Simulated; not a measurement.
Input:

Input:
```yaml
crystal:
  lattice:
    - [5.6103307847, 0.0, 0.0]
    - [0.0, 5.6103307847, 0.0]
    - [0.0, 0.0, 31.0]
  periodic: [true, true, false]
  atoms:
    - { symbol: Ag, position: [0.75, 0.25, 0.5] }
    - { symbol: Ag, position: [0.25, 0.75, 0.5] }
    - { symbol: S, position: [0.0, 0.5, 0.5416497861] }
    - { symbol: Ag, position: [0.25, 0.25, 0.5] }
    - { symbol: Ag, position: [0.75, 0.75, 0.5] }
    - { symbol: S, position: [0.5, 0.0, 0.4583502139] }
kpoints:
  mp_grid: { grid: [6, 6, 1] }
basis: { xc_grid: 2 }
hamiltonian:
  xc: lda
  pseudopotentials: { kind: paw }
scf:
  occupations: { method: gaussian, width: 0.01 }
relax:
  f_tol: 0.002
  max_steps: 80
  cell: { stress_2d_tol: 0.01 }
output:
  eigenvalues: true
```

Output (shortened):

```
Pseudopotential: Ag, paw, valence charge 19
Pseudopotential: S, paw, valence charge 6
Functional definition: SPW92
Crystal: 6 atoms, lattice volume = 975.750 Å³
Basis set: ecut = 420 eV, 19131 PW (Γ), exchange–correlation on 80×80×432 points (8 copies of the dense FFT grid, shifted against one another)
Bands: 53, of which v1, the nominal top of the filled ones, is band 44 counted from 1 (43 counted from 0)
Symmetry: 16 space group operations
Space group: P4/nmm (ITA 129), of the structure as read, at distance tolerance 9.9e-5 Å
k-points: 10 of 36
SCF iter   1: F=—  HF=-31570.953030 eV  |F-HF|=—  |Δ(HF+E_count)|=         —  Δρ=3.57e-3  dr2=1.37e-1  ethr=1.77e-3  ⟨swp⟩=20.2  Hψ=3723  notcnv=0
preconditioner: auto → Resta (q_TF=auto, 1.827 Å⁻¹)
SCF iter   2: F=—  HF=-31570.916335 eV  |F-HF|=—  |Δ(HF+E_count)|=   3.67e-2  Δρ=1.24e-3  dr2=7.40e-3  ethr=1.56e-4  ⟨swp⟩=3.4  Hψ=1383  notcnv=0  defer=35
SCF iter   3: F=—  HF=-31570.914939 eV  |F-HF|=—  |Δ(HF+E_count)|=   1.40e-3  Δρ=5.50e-4  dr2=1.51e-3  ethr=8.40e-6  ⟨swp⟩=3.9  Hψ=1233  notcnv=0  defer=35
SCF iter   4: F=—  HF=-31570.914853 eV  |F-HF|=—  |Δ(HF+E_count)|=   8.65e-5  Δρ=2.08e-4  dr2=2.96e-4  ethr=1.72e-6  ⟨swp⟩=2.4  Hψ=917  notcnv=0  defer=35
SCF iter   5: F=—  HF=-31570.914881 eV  |F-HF|=—  |Δ(HF+E_count)|=   2.81e-5  Δρ=1.91e-5  dr2=2.89e-6  ethr=3.37e-7  ⟨swp⟩=3.8  Hψ=1140  notcnv=0  defer=35
SCF iter   6: F=—  HF=-31570.914882 eV  |F-HF|=—  |Δ(HF+E_count)|=   1.43e-6  Δρ=5.69e-6  dr2=2.34e-7  ethr=3.28e-9  ⟨swp⟩=3.1  Hψ=1156  notcnv=0  defer=35
iter 7 did not close the SCF: its close was put off until two iterations running show no level that it waits for move by more than its bar …
SCF iter   7: F=-31570.914882 eV  HF=-31570.914882 eV  |F-HF|=8.63e-9  |Δ(HF+E_count)|=   3.23e-7  Δρ=1.90e-6  dr2=1.42e-8  ethr=1.14e-10  ⟨swp⟩=23.3  Hψ=3241  notcnv=0
iter 8 did not close the SCF: its close was put off until two iterations running show no level that it waits for move by more than its bar …
SCF iter   8: F=-31570.914882 eV  HF=-31570.914882 eV  |F-HF|=1.45e-9  |Δ(HF+E_count)|=   4.15e-9  Δρ=2.20e-7  dr2=3.94e-10  ethr=1.61e-11  ⟨swp⟩=5.9  Hψ=2004  notcnv=0
SCF iter   9: F=-31570.914882 eV  HF=-31570.914882 eV  |F-HF|=2.47e-10  |Δ(HF+E_count)|=   1.37e-9  Δρ=1.26e-7  dr2=5.54e-11  ethr=1.00e-12  ⟨swp⟩=3.9  Hψ=1922  notcnv=0
SCF 1 converged in 9 iterations: F = -31570.914882 eV  dr2 = 5.54e-11
relax step   1: F+E_penalty+E_count = -31570.91488249 eV  Δ(F+E_penalty+E_count) = +0.000e0 eV  max|allowed force component| = 8.039e-3 eV/Å  Δτ_max = 0.0000 Å  P = -0.083 N/m  Ω = 975.750 Å³  fix = [c, alpha, beta]  reactions: c +0.000 N/m  (9 SCF iters, dr2 …
Crystal: 6 atoms, lattice volume = 974.172 Å³
Basis set: ecut = 420 eV, 19091 PW (Γ), exchange–correlation on 80×80×432 points (8 copies of the dense FFT grid, shifted against one another)
iter 1 solved again at ethr=2.92e-8 eV; its pass at ethr=3.10e-3 eV (dr2=2.57e-5 eV) is discarded
SCF iter   1: F=—  HF=-31570.915115 eV  |F-HF|=—  |Δ(HF+E_count)|=         —  Δρ=5.65e-5  dr2=4.25e-5  ethr=2.92e-8  ⟨swp⟩=4.0  Hψ=2721  notcnv=0
preconditioner: auto → Resta (q_TF=auto, 1.828 Å⁻¹)
SCF iter   2: F=—  HF=-31570.915122 eV  |F-HF|=—  |Δ(HF+E_count)|=   6.33e-6  Δρ=3.16e-5  dr2=6.78e-6  ethr=2.92e-8  ⟨swp⟩=3.6  Hψ=1198  notcnv=0
SCF iter   3: F=—  HF=-31570.915082 eV  |F-HF|=—  |Δ(HF+E_count)|=   4.00e-5  Δρ=1.19e-5  dr2=6.43e-7  ethr=7.71e-9  ⟨swp⟩=3.2  Hψ=1052  notcnv=0
SCF iter   4: F=—  HF=-31570.915082 eV  |F-HF|=—  |Δ(HF+E_count)|=   9.89e-8  Δρ=2.22e-6  dr2=2.59e-8  ethr=7.31e-10  ⟨swp⟩=2.3  Hψ=969  notcnv=0
SCF iter   5: F=-31570.915082 eV  HF=-31570.915082 eV  |F-HF|=9.13e-10  |Δ(HF+E_count)|=   1.16e-8  Δρ=4.43e-7  dr2=1.75e-9  ethr=1.24e-11  ⟨swp⟩=10.5  Hψ=2852  notcnv=0
SCF 2 converged in 5 iterations: F = -31570.915082 eV  dr2 = 1.75e-9
relax step   2: F+E_penalty+E_count = -31570.91508155 eV  Δ(F+E_penalty+E_count) = -1.991e-4 eV  max|allowed force component| = 4.448e-3 eV/Å  Δτ_max = 0.0013 Å  P = -0.031 N/m  Ω = 974.172 Å³  energy of the carried Pulay correction = +2.201e-5 eV  fix = [c, …
Crystal: 6 atoms, lattice volume = 972.450 Å³
Basis set: ecut = 420 eV, 19059 PW (Γ), exchange–correlation on 80×80×432 points (8 copies of the dense FFT grid, shifted against one another)
iter 1 solved again at ethr=3.16e-8 eV; its pass at ethr=3.10e-3 eV (dr2=2.78e-5 eV) is discarded
SCF iter   1: F=—  HF=-31570.915214 eV  |F-HF|=—  |Δ(HF+E_count)|=         —  Δρ=6.07e-5  dr2=4.31e-5  ethr=3.16e-8  ⟨swp⟩=4.1  Hψ=2793  notcnv=0
preconditioner: auto → Resta (q_TF=auto, 1.828 Å⁻¹)
SCF iter   2: F=—  HF=-31570.915213 eV  |F-HF|=—  |Δ(HF+E_count)|=   1.10e-6  Δρ=3.42e-5  dr2=6.84e-6  ethr=3.16e-8  ⟨swp⟩=3.2  Hψ=1055  notcnv=0
SCF iter   3: F=—  HF=-31570.915180 eV  |F-HF|=—  |Δ(HF+E_count)|=   3.34e-5  Δρ=1.47e-5  dr2=1.03e-6  ethr=7.77e-9  ⟨swp⟩=3.0  Hψ=973  notcnv=0
SCF iter   4: F=—  HF=-31570.915179 eV  |F-HF|=—  |Δ(HF+E_count)|=   2.10e-7  Δρ=2.19e-6  dr2=2.54e-8  ethr=1.17e-9  ⟨swp⟩=2.8  Hψ=1054  notcnv=0
SCF iter   5: F=—  HF=-31570.915179 eV  |F-HF|=—  |Δ(HF+E_count)|=  1.86e-10  Δρ=1.12e-6  dr2=7.12e-9  ethr=2.89e-11  ⟨swp⟩=3.2  Hψ=1260  notcnv=0
SCF iter   6: F=-31570.915179 eV  HF=-31570.915179 eV  |F-HF|=1.53e-10  |Δ(HF+E_count)|=   1.92e-9  Δρ=2.08e-7  dr2=4.67e-10  ethr=1.75e-12  ⟨swp⟩=5.7  Hψ=2968  notcnv=0
SCF 3 converged in 6 iterations: F = -31570.915179 eV  dr2 = 4.67e-10
relax step   3: F+E_penalty+E_count = -31570.91517939 eV  Δ(F+E_penalty+E_count) = -9.784e-5 eV  max|allowed force component| = 5.647e-3 eV/Å  Δτ_max = 0.0028 Å  P = +0.005 N/m  Ω = 972.450 Å³  energy of the carried Pulay correction = +4.607e-5 eV  fix = [c, …
Crystal: 6 atoms, lattice volume = 972.227 Å³
iter 1 solved again at ethr=7.91e-10 eV; its pass at ethr=3.10e-3 eV (dr2=6.96e-7 eV) is discarded
SCF iter   1: F=—  HF=-31570.915187 eV  |F-HF|=—  |Δ(HF+E_count)|=         —  Δρ=1.09e-5  dr2=8.46e-7  ethr=7.91e-10  ⟨swp⟩=4.6  Hψ=2710  notcnv=0
preconditioner: auto → Resta (q_TF=auto, 1.828 Å⁻¹)
SCF iter   2: F=—  HF=-31570.915187 eV  |F-HF|=—  |Δ(HF+E_count)|=   2.31e-7  Δρ=5.75e-6  dr2=1.41e-7  ethr=7.91e-10  ⟨swp⟩=2.1  Hψ=744  notcnv=0
SCF iter   3: F=—  HF=-31570.915187 eV  |F-HF|=—  |Δ(HF+E_count)|=   2.17e-8  Δρ=2.30e-6  dr2=4.39e-8  ethr=1.60e-10  ⟨swp⟩=3.0  Hψ=1030  notcnv=0
SCF iter   4: F=-31570.915187 eV  HF=-31570.915187 eV  |F-HF|=7.06e-10  |Δ(HF+E_count)|=   9.07e-9  Δρ=3.70e-7  dr2=8.99e-10  ethr=2.26e-12  ⟨swp⟩=8.3  Hψ=3228  notcnv=0
SCF 4 converged in 4 iterations: F = -31570.915187 eV  dr2 = 8.99e-10
relax step   4: F+E_penalty+E_count = -31570.91518679 eV  Δ(F+E_penalty+E_count) = -7.407e-6 eV  max|allowed force component| = 1.294e-3 eV/Å  Δτ_max = 0.0008 Å  P = +0.002 N/m  Ω = 972.227 Å³  energy of the carried Pulay correction = +4.919e-5 eV  fix = [c, …
Crystal: 6 atoms, lattice volume = 972.227 Å³
iter 1 solved again at ethr=3.36e-6 eV; its pass at ethr=3.10e-3 eV (dr2=2.96e-3 eV) is discarded
SCF iter   1: F=—  HF=-31570.915146 eV  |F-HF|=—  |Δ(HF+E_count)|=         —  Δρ=2.33e-6  dr2=1.90e-8  ethr=3.36e-6  ⟨swp⟩=7.9  Hψ=5541  notcnv=0
preconditioner: auto → Resta (q_TF=auto, 1.828 Å⁻¹)
SCF iter   2: F=—  HF=-31570.915143 eV  |F-HF|=—  |Δ(HF+E_count)|=   3.31e-6  Δρ=1.98e-6  dr2=1.06e-8  ethr=2.16e-11  ⟨swp⟩=7.3  Hψ=2635  notcnv=0
SCF iter   3: F=—  HF=-31570.915143 eV  |F-HF|=—  |Δ(HF+E_count)|=   1.86e-9  Δρ=1.31e-6  dr2=4.24e-9  ethr=1.20e-11  ⟨swp⟩=1.8  Hψ=686  notcnv=0
SCF iter   4: F=—  HF=-31570.915143 eV  |F-HF|=—  |Δ(HF+E_count)|=  9.97e-10  Δρ=3.54e-7  dr2=4.31e-10  ethr=4.82e-12  ⟨swp⟩=2.5  Hψ=927  notcnv=0
SCF iter   5: F=—  HF=-31570.915143 eV  |F-HF|=—  |Δ(HF+E_count)|=  4.73e-10  Δρ=4.52e-8  dr2=1.07e-11  ethr=1.00e-12  ⟨swp⟩=2.9  Hψ=1081  notcnv=0
SCF iter   6: F=-31570.915143 eV  HF=-31570.915143 eV  |F-HF|=7.28e-12  |Δ(HF+E_count)|=  2.18e-10  Δρ=1.64e-8  dr2=1.19e-12  ethr=1.00e-12  ⟨swp⟩=11.4  Hψ=3638  notcnv=0
SCF 5 converged in 6 iterations: F = -31570.915143 eV  dr2 = 1.19e-12
relax step   5: F+E_penalty+E_count = -31570.91514262 eV  Δ(F+E_penalty+E_count) = +4.417e-5 eV  max|allowed force component| = 1.304e-3 eV/Å  Δτ_max = 0.0000 Å  P = +0.002 N/m  Ω = 972.227 Å³  fix = [c, alpha, beta]  reactions: c +0.000 N/m  stress off …
basis re-selected at this cell: Δ(F+E_penalty+E_count) = +4.417e-5 eV, ΔP = +0.000 N/m vs the last step
the relaxation is at rest under the 16 symmetry operations that the run kept from its start: a minimum is not shown …
SCF converged after 6 iterations
Free energy (F): -31570.915143 eV
Harris-Foulkes:  -31570.915143 eV  (|F-HF|=7.28e-12)
Internal energy: -31570.915143 eV  (E = F + TS)
E sigma→0 (E₀):  -31570.915143 eV
Fermi energy:    -5.244084 eV
--- Per-component energies (eV) ---
  E_band       = -2785.308220
  E_kinetic    = 2326.319372
  E_local      = -167244.858704  (includes V_loc(G=0)·N_el)
  E_nonlocal   = 406.511240
  E_hartree    = 82251.918429
  E_xc         = -924.554479
  E_vxc        = -1110.453362  (∫ρ·V_xc dr)
  E_paw        = -16220.616915  (= ΣΔE_a)
  E_vpaw       = -1666.664628  (= ΣTr[D̂ρ^β])
  E_aug_tail   = 0.000999  (compensation charges beyond the density's cutoff)
  E_ewald      = 67831.159291
  E_core_change = 3.205625  (= ΣΔE_core)
  E_smearing   =  0.000000  (= −TS)
  E_closure    =  0.000000  (closes the sum)
  Σ components = -31570.915143   (vs F -31570.915143, Δ=0.00e0)
  [band-id]    e_kinetic+e_local+e_nonlocal+2·e_hartree+e_vxc+e_vpaw+e_augmentation_tail = -2785.308225   (vs E_band -2785.308220, Δ=-4.62e-6)
--- Forces (eV/Å), atoms counted from 1 ---
  atom   1  Ag     0.00000000     0.00000000     0.00000000
  atom   2  Ag     0.00000000     0.00000000     0.00000000
  atom   3  S      0.00000000     0.00000000     0.00130419
  atom   4  Ag     0.00000000     0.00000000     0.00000000
  atom   5  Ag     0.00000000     0.00000000     0.00000000
  atom   6  S      0.00000000     0.00000000    -0.00130419
  max |Σ_I F_I| component: 0.0 eV/Å
--- 2D stress c σ (N/m, compression-positive) ---
        0.002192       0.000000       0.000000
        0.000000       0.002192       0.000000
        0.000000       0.000000       0.000000
  P = ½ c Tr σ = 0.0022 N/m
--- Band table (eV; the first three rows and the last of 10) ---
  k-point 0: bands = ["-96.9276", "-96.9183", "-96.9183", "-96.9091", "-60.6753", "-60.6259", "-60.6259", "-60.5554", "-60.5092", "-60.4373", "-60.4373", "-60.4030", "-60.3740", "-60.3707", "-60.3707", "-60.3570", "-19.0182", "-18.0183", "-12.1844", …
  k-point 1: bands = ["-96.9269", "-96.9189", "-96.9177", "-96.9097", "-60.6710", "-60.6284", "-60.6202", "-60.5590", "-60.5046", "-60.4415", "-60.4340", "-60.4017", "-60.3787", "-60.3743", "-60.3700", "-60.3586", "-18.9585", "-18.0950", "-12.0775", …
  k-point 2: bands = ["-96.9252", "-96.9206", "-96.9160", "-96.9114", "-60.6601", "-60.6357", "-60.6051", "-60.5697", "-60.4915", "-60.4541", "-60.4242", "-60.3978", "-60.3919", "-60.3828", "-60.3679", "-60.3618", "-18.7913", "-18.2954", "-11.7963", …
  k-point 9: bands = ["-96.9183", "-96.9183", "-96.9183", "-96.9183", "-60.6132", "-60.6132", "-60.6115", "-60.6115", "-60.4420", "-60.4420", "-60.4407", "-60.4407", "-60.3824", "-60.3824", "-60.3821", "-60.3821", "-18.5220", "-18.5220", "-11.6754", …
  ° read free of the cell's end (the report's vacuum.weakly_bound_levels)
--- Relaxed structure (4 steps of the walk, 4 accepted, 1 SCFs on fresh bases) ---
  F+E_penalty+E_count = -31570.91514262 eV   max|allowed force component| = 1.304e-3 eV/Å   (the final SCF, on the basis selected at the relaxed cell)
  cell:  # Å, volume = 972.2268 Å³
    - [5.600192448715298, 0.0, 0.0]
    - [0.0, 5.600192448715298, 0.0]
    - [0.0, 0.0, 31.0]
  atoms:
    - { symbol: Ag, position: [0.75, 0.25, 0.5] }
    - { symbol: Ag, position: [0.25, 0.75, 0.5] }
    - { symbol: S, position: [0.0, 0.5, 0.5418079952942216] }
    - { symbol: Ag, position: [0.25, 0.25, 0.5] }
    - { symbol: Ag, position: [0.75, 0.75, 0.5] }
    - { symbol: S, position: [0.5, 0.0, 0.4581920047057784] }
```

Cost: roughly 3 core-minutes on shared cores.

The layer was cut from a bulk entry of the Materials Project (measured or hypothetical); whether that bulk phase is the ambient one, and whether the layer has been isolated, was not checked. The cell was relaxed with LDA under the symmetry of its start; its stability against distortions is not shown here. No spin polarisation was allowed. Spin–orbit coupling is left out wherever it is not named.

Potentials: the later of the program's two PAW sets.

The program is a plane-wave DFT code.
